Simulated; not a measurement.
## Al3Ag5 and its competing phases

Theory: DFT PBE, scalar-relativistic, plane waves, PAW. Settings: cutoff 420 eV, Γ-centred meshes spaced at most about 0.3 Å⁻¹, and about 0.25 Å⁻¹ or finer for metals (2π included), Gaussian smearing. No spin polarisation.

Formation energies are uncorrected and refer to the elements' standard structures at the same level.

All energies are static (0 K, no zero-point motion).

The competitors are the elements and 4 reference phases of this chemical system (from databases or known types: Al3Ag, AlAg, AlAg2, AlAg3), relaxed at the same level; other known phases may be missing.

The candidate was reached from: random cell.

Space group Pm-3m (No. 221). a = 5.437 Å, b = 5.437 Å, c = 5.437 Å, α = 90.00°, β = 90.00°, γ = 90.00°
```tsv
atom	site	symmetry	x	y	z
Al	3c	4/mm.m	0.0000	0.5000	0.5000
Ag	3d	4/mm.m	0.5000	0.0000	0.0000
Ag	1b	m-3m	0.5000	0.5000	0.5000
Ag	1a	m-3m	0.0000	0.0000	0.0000
```

**Question.** Into what would it decompose?

**Answer.** Its formation energy is 0.286 eV/atom. The lowest competing mixture at this composition is this:

```json
{"phase": "Al", "space group": "-", "source": "element", "share of atoms": "0.0625", "ΔE_f (eV/atom)": "0.000"}
{"phase": "AlAg2", "space group": "Cmcm (No. 63)", "source": "Materials Project", "share of atoms": "0.9375", "ΔE_f (eV/atom)": "-0.083"}
```

The mixture lies at -0.078 eV/atom, and the candidate lies 0.36 eV/atom above it. The candidate matches no cell in the subsets of the Crystallography Open Database and the Materials Project at hand. The margin is far too high for a likely synthesis.
